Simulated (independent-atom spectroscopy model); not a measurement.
**Ion backscattering of Mn₇F₁₆**

Material: Mn₇F₁₆, density 3.702 g/cm³ (from a DFT-relaxed cell). Calculated for a thin film: kinematic factor at the mean atomic weight, Rutherford cross section in the laboratory frame with L'Ecuyer screening, area = atoms × cross section. Energy loss, isotope splitting and nuclear resonances are left out, resolution is ideal, and atoms about as light as the ion give no peak.

Input settings:

```yaml
task: "rbs"
elements: ["Mn", "F"]
counts: [7, 16]
density: 3.702   # g/cm^3
ion: "H"
ion_energy: 0.1   # MeV
scattering_angle: 160   # deg
```

Conditions: 0.1 MeV ¹H ions, scattering angle 160°.

```
energy (keV)  assignment  relative intensity  kinematic factor  cross section (b/sr)
        81.4           F                30.3            0.8139                  11.0
        93.1          Mn               100.0            0.9313                  82.9
```
